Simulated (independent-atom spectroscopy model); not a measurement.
**Data sheet for Rb₃LuP₂O₈ from an independent-atom model**

Density 4.692 g/cm³ (from a DFT-relaxed cell); formula mass 621 g/mol; mass fractions Rb 41.3 %, Lu 28.2 %, P 10.0 %, O 20.6 %.

**Electron mean free paths.** Calculated: TPP-2M for λ, Dirac partial waves of free atoms for elastic scattering, and the effective attenuation length L = λ(1 − 0.738 ω), ω being the single-scattering albedo. The TPP-2M gap parameter is set to 0, which shortens the paths if the solid is an insulator. Both formulas are extrapolated above 2 keV.

TPP-2M valence count per formula unit: 70; free-electron plasmon energy 20.9 eV.

| energy (eV) | inelastic λ (nm) | elastic (nm) | transport (nm) | albedo | attenuation length (nm) |
| --- | --- | --- | --- | --- | --- |
| 500 | 1.21 | 0.821 | 3.72 | 0.246 | 0.991 |
| 1260 | 2.40 | 1.45 | 10.9 | 0.180 | 2.08 |
| 1400 | 2.61 | 1.55 | 12.5 | 0.173 | 2.28 |
| 2000 | 3.46 | 1.96 | 20.0 | 0.147 | 3.09 |
| 2920 | 4.70 | 2.54 | 34.0 | 0.121 | 4.28 |
| 3000 | 4.80 | 2.58 | 35.3 | 0.120 | 4.38 |
| 5000 | 7.32 | 3.70 | 74.6 | 0.089 | 6.84 |
| 10000 | 13.1 | 6.11 | 215 | 0.058 | 12.6 |

**X-ray fluorescence.** Simulated primary fluorescence of a thick homogeneous sample (Sherman equation, xraylib cascade cross sections); no secondary enhancement or detector response. Only a fixed set of main lines is modelled (Kα, Kβ; from Sc Lℓ, Lη, Lα, Lβ1-4,6,15, Lγ1-3; from Gd Mα and Mβ, which are rough), and Siegbahn partners within 80 eV are merged at their weighted mean. Lines under 1 keV or 0.3 % are left out.

Conditions: 20.216 keV photons, incidence 90°, take-off 30° from the surface.

| energy (keV) | assignment | relative intensity | depth (μm) |
| --- | --- | --- | --- |
| 7.650 | Lu Lα1,2 | 6.4 | 8.3 |
| 8.607 | Lu Lβ4 | 1.0 | 11 |
| 8.709 | Lu Lβ1 | 5.4 | 11 |
| 8.847 | Lu Lβ3 | 1.4 | 11 |
| 9.048 | Lu Lβ2,15 | 1.6 | 12 |
| 10.144 | Lu Lγ1 | 0.88 | 9.8 |
| 10.490 | Lu Lγ2,3 | 0.49 | 8.8 |
| 13.375 | Rb Kα1,2 | 100.0 | 13 |
| 14.958 | Rb Kβ1,3 | 19.1 | 16 |
| 15.185 | Rb Kβ2 | 2.3 | 17 |

The depth is the 1/e sampling depth of each line in this geometry.

**Photoelectron survey.** Simulated survey. Each area is atoms × Dirac-Hartree-Slater cross section × dipole angular factor (unpolarised light) × TPP-2M mean free path, with flat transmission and tabulated elemental binding energies, so there are no chemical shifts. The TPP-2M gap parameter is set to 0, which shortens the paths if the solid is an insulator. The tabulated P 2p energy lies about 5 eV above that of elemental phosphorus, near the values of phosphates. At this photon energy non-dipole terms are ignored and TPP-2M is extrapolated. Listed are full shells bound by more than 14 eV, with kinetic energy above 150 eV and area above 1 % of the strongest (a doublet is listed only if both partners pass the cuts on binding and kinetic energy, and then whole if its stronger partner passes 1 %); Auger lines and the 2s levels of N, O and F are left out, and shallow levels are bands in real solids.

Conditions: photon energy 9251.7 eV, 60° between source and analyser.

Peaks as binding energy (eV) (assignment, relative intensity): 15.3 (Rb 4p3/2, 1.4), 16.3 (Rb 4p1/2, 0.81), 26.7 (Lu 5p3/2, 2.3), 30.5 (Rb 4s, 2.8), 33.6 (Lu 5p1/2, 1.5), 57.3 (Lu 5s, 1.9), 112.0 (Rb 3d5/2, 1.2), 113.0 (Rb 3d3/2, 0.84), 189.3 (P 2s, 3.5), 196.3 (Lu 4d5/2, 8.6), 206.1 (Lu 4d3/2, 6.6), 239.1 (Rb 3p3/2, 13.7), 248.7 (Rb 3p1/2, 7.7), 326.7 (Rb 3s, 19.9), 359.2 (Lu 4p3/2, 17.8), 412.4 (Lu 4p1/2, 10.6), 506.8 (Lu 4s, 10.6), 532.0 (O 1s, 15.3), 1589.0 (Lu 3d5/2, 38.7), 1639.0 (Lu 3d3/2, 29.2), 1804.0 (Rb 2p3/2, 80.3), 1864.0 (Rb 2p1/2, 44.8), 2024.0 (Lu 3p3/2, 68.5), 2065.0 (Rb 2s, 100.0), 2145.5 (P 1s, 42.9), 2264.0 (Lu 3p1/2, 38.8), 2491.0 (Lu 3s, 33.5).

**Core-loss edges.** Calculated core-loss signals from Born partial cross sections, each subshell integrated from its own tabulated edge; fine structure, white lines and giant resonances are missing. The tabulated P 2p energy lies about 5 eV above that of elemental phosphorus, near the values of phosphates. Listed are K, p, d and f edges from 35 to 3200 eV; where a pair is split by more than 0.35 of the window only the lower edge is given, and overlap of windows is ignored.

Conditions: 300 keV beam, collection semi-angle 10 mrad, window 50 eV.

```
edge (eV)  assignment  relative intensity  cross section (b)
      112     Rb M4,5                99.4              22500
      135      P L2,3               100.0              33900
      196     Lu N4,5                 6.3               4270
      239     Rb M2,3                13.1               2970
      359       Lu N3                 1.0                692
      532         O K                 8.6                733
     1589       Lu M5                0.21                141
     1804       Rb L3                0.38               85.5
     2024       Lu M3               0.046               31.2
     2146         P K               0.062               21.1
```
